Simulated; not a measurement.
Computed with DFT PBE, scalar-relativistic, plane waves, PAW. Plane waves to 420 eV, a 10×10×10 mesh through Γ for the 5-atom cell and 0.10 eV Gaussian smearing; no spin polarisation.

Formation energies are uncorrected and refer to the elements' standard structures at the same level (O₂ as a molecule).

Problem. Find a candidate tetragonal metal made of Ba, O and Pt, with a formation energy near −1.32 eV/atom and about 14 Å³ per atom, in a cell of 5 atoms. Its symmetry should be P-4m2 (No. 115).

Solution. BaPtO3, space group P-4m2 (No. 115). Ba is surrounded by 8 O at 2.74–2.87 Å, 4 O at 3.14 Å and 8 Pt at 3.57 Å; Pt is surrounded by 6 O at 2.05–2.12 Å and 8 Ba at 3.57 Å; O on a site of symmetry 2mm is surrounded by 2 Pt at 2.05 Å, 2 Ba at 2.74 Å, 2 O at 2.74 Å, 4 O at 2.92 Å, 2 Ba at 3.14 Å and 2 O at 3.14 Å; O on a site of symmetry -4m2 has 2 Pt at 2.12 Å, 4 O at 2.74 Å and 4 Ba at 2.87 Å.

```xyz
5
Lattice="4.0579 0.0000 0.0000 0.0000 4.0579 0.0000 0.0000 0.0000 4.2338" Properties=species:S:1:pos:R:3 pbc="T T T"
Ba    0.0000    0.0000    0.0000
Pt    2.0290    2.0290    2.1169
O     0.0000    2.0290    2.3971
O     2.0290    0.0000    1.8367
O     2.0290    2.0290    0.0000
```

| Quantity | Value |
| --- | --- |
| Volume per atom | 13.94 Å³ |
| Density | 9.06 g/cm³ |
| Energy over the elements | −1.32 eV/atom |
| Gap on the 10×10×10 mesh of the 5-atom cell | 0 eV (a metal) |

It comes from a database structure that was distorted and then relaxed. Other answers may fit too; this one was computed.

These runs have no spin–orbit coupling, which can matter for Pt. Symmetry constrained the relaxation, so the result can be a saddle point.

Wall-clock times with 5 atoms in the input, where recorded: PBE single point (3 runs), 6.5 to 52 s each; PBE cell relaxation, 7.2 min. They ran on one thread of Arm Neoverse N1. Launch command: `dft run input.yaml --threads 1 --pin off --max-ram 2560MiB --backend cpu --events-out ev --progress --plain --runs-dir out`. The times give a sense of scale, and aren't a controlled comparison. The hosts were shared with other jobs. The program was a development build.
